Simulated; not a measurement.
SnO2:
```
CELL_PARAMETERS angstrom
      4.76850     0.00000     0.00000
      0.00000     4.76850     0.00000
      0.00000     0.00000     3.21143
ATOMIC_POSITIONS crystal
  Sn 0.50000 0.50000 0.50000
  Sn 0.00000 0.00000 0.00000
  O  0.19371 0.80629 0.50000
  O  0.80629 0.19371 0.50000
  O  0.69371 0.69371 0.00000
  O  0.30629 0.30629 0.00000
```

Relaxed with PBEsol. Special points in fractions of this cell's reciprocal vectors: Γ (0.000, 0.000, 0.000); X (0.000, 0.500, 0.000); M (0.500, 0.500, 0.000); Z (0.000, 0.000, 0.500); R (0.000, 0.500, 0.500); A (0.500, 0.500, 0.500).

Q: List the band energies nearest the valence-band maximum at these points for DFT-PBEsol with PAW potentials.

A: In eV from the valence-band maximum; about four levels below and three above (degenerate sets whole), none deeper than 8.9 eV; points with the same levels are listed once.

```tsv
k	below	above
Γ	-1.26 -1.26 -0.77 -0.77 0.00	0.92 5.87 6.06 6.06
X	-1.21 -1.21 -0.63 -0.63	4.14 4.14 6.82 6.82
M	-1.34 -1.34 -0.89 -0.89	4.54 4.54 7.25 7.25
Z	-1.64 -1.64 -1.24 -1.24	5.88 5.88 9.45 9.45
R	-1.08 -1.08 -0.73 -0.73	6.16 6.16 7.75 7.75
A	-0.95 -0.95 -0.82 -0.82	4.57 4.57 8.63 8.63
```

Space group P4_2/mnm (rutile). The cell was relaxed with PBEsol under the symmetry of its start. Spin–orbit coupling is left out wherever it is not named.

Potentials: the earlier of the program's two PAW sets. The files were generated under PBE; for other functionals the program regenerates the frozen cores, and for LDA and PBEsol the local potential too.
